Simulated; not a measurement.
Formation energies at 0 K from plane-wave PAW r²SCAN, against the elements in the same set-up, with no fitted corrections:

```tsv
phase	ΔH_f (eV/atom)
LaSb, rock salt	-1.533
La4Sb3, I-43d (La on 16c, Sb on 12a)	-1.332
La2Sb, I4/mmm (La on 4e, La on 4c, Sb on 4e)	-1.073
```

Is La2Sb, I4/mmm (La on 4e, La on 4c, Sb on 4e) stable against these phases and the elements?

The lowest competing mixture is 0.78 La4Sb3 + 0.22 La (fractions of atoms) at -1.036 eV/atom, so it lies 37 meV/atom below it and is stable within this set. The full set behind this holds at least three quarters of the ordered compounds of these elements in the selection from the Crystallography Open Database that was checked; others could change the result.

Standing as an ambient phase not checked: La2Sb, I4/mmm (La on 4e, La on 4c, Sb on 4e); LaSb, rock salt; La4Sb3, I-43d (La on 16c, Sb on 12a). All cells were relaxed under the symmetry of their starts (and spin orders); stability against distortions was not tested throughout. Spin–orbit coupling is left out wherever it is not named.

Potentials: the later of the program's two PAW sets.

Formation energies count from the lowest solids of the elements computed at the same level, not from gases.
